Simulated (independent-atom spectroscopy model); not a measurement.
# Microprobe k-ratios of La₂Co₃

Material: La₂Co₃, density 7.707 g/cm³ (from a cell in the Crystallography Open Database). Simulated microprobe data: single-scattering Monte Carlo (8000 tracks, Dirac elastic cross sections, Joy-Luo stopping), k-ratios against notional pure-element standards, absorption on the way out, no fluorescence or Coster-Kronig feeding. H to Be give no line.

Beam 15 keV at normal incidence, take-off angle 40°.

| line | mass share (%) | k-ratio | k / mass fraction | escaping fraction | mean depth (nm) |
| --- | --- | --- | --- | --- | --- |
| La Lα | 61.1 | 0.573 | 0.94 | 0.94 | 190 |
| Co Kα | 38.9 | 0.414 | 1.06 | 0.94 | 160 |

Run: 0.67 s of CPU time on 1 thread of Intel(R) Xeon(R) Processor @ 2.60GHz (shared host), peak memory 0.87 GiB. The time includes the standards where they had not yet been cached.
